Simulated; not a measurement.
Does relaxation matter for the field gradients of CsPbBr3 with Be replacing Pb?

Start: a supercell of CsPbBr3 (cubic perovskite type, Pm-3m) built from a COD entry, with all atoms left at the host's positions.

Space group Im-3m (No. 229); a = 11.7400 Å.

| site | Wyckoff | site symmetry | x | y | z |
| --- | --- | --- | --- | --- | --- |
| Cs | 8c | .-3m | 0.2500 | 0.2500 | 0.2500 |
| Be | 2a | m-3m | 0.5000 | 0.5000 | 0.5000 |
| Pb | 6b | 4/mm.m | 0.5000 | 0.5000 | 0.0000 |
| Br9 | 12e | 4m.m | 0.2500 | 0.5000 | 0.5000 |
| Br10 | 12d | -4m.2 | 0.7500 | 0.0000 | 0.5000 |

One atom of each set is listed; the run and its k-mesh use a cell of 20 atoms with edges of 10.17, 10.17, 10.17 Å.

All values are calculated (DFT, PBE, plane waves and PAW, scalar-relativistic, 420 eV cutoff, Γ-centred 2×2×2 k-points, Fermi–Dirac smearing 0.01 eV), not measured.

The largest force at the start is 1.2 eV/Å. Relaxing the ions at fixed cell moves them by 0.314 Å at most (atom 12, Br) and 0.172 Å rms.

```tsv
site	moved (Å)	first shell before	first shell after	V_zz before (10²¹ V/m²)	η before
Cs	0.000	12 Br at 4.15 Å	12 Br at 4.15–4.16 Å	-0.63	0.00
Be	0.000	6 Br at 2.93–2.94 Å	6 Br at 2.62 Å	0.00	–
Pb	0.000	6 Br at 2.94 Å	6 Br at 2.94–3.25 Å	2.94	0.00
Br9	0.314	1 Be at 2.94 Å, 1 Pb at 2.94 Å, angle 180°	1 Be at 2.62 Å; also 1 Pb at 3.25 Å	31.1	0.00
Br10	0.000	2 Pb at 2.93–2.94 Å, angle 180°	2 Pb at 2.93–2.94 Å, angle 180°	20.0	0.00
```

Task: What are V_zz and η after the relaxation?

Result: 

```
site  V_zz after  η after  change of V_zz
  Cs       -2.58     0.00           -1.95
  Be        0.00        –            0.00
  Pb       19.63     0.00          +16.69
 Br9        29.6     0.00           -1.51
Br10        20.5     0.00           +0.44
```

The largest change of V_zz is on Pb, from 2.94 to 19.63.

The defect repeats with the cell of 20 atoms, so it feels its images: sites between two images don't show the values beside a lone defect, and zeros or small values of η there can come from the images' arrangement. Br carries a gradient in the pure host already, so the values there aren't the defect's effect alone. This high-symmetry form of CsPbBr3 is unstable when cold, to tilts of the octahedra. The symmetry of the cell holds that distortion back, wholly or in part, and it would change the field gradients, the more the larger the distortion. Spin–orbit coupling is left out, which by the program's warning shifts gradients at and beside heavy atoms such as Pb by some per cent, and by up to a factor of two.
Before: The neighbours have not yet relaxed around the defect (largest force 1.2 eV/Å), so a real crystal will differ.
After: The relaxation keeps the site symmetry m-3m of the start, so the impurity can't leave its site; a start off the site could end lower.

Of two timed runs behind this (inputs of 20 atoms), the shorter needed 28 s of wall time and the longer 70 s, on one thread of Arm Neoverse V2. Launch command: `dft run input.yaml --threads 1 --pin off --max-ram 2560MiB --backend cpu --events-out ev --progress --plain --runs-dir out`. The machines were shared, and the program was a development build.
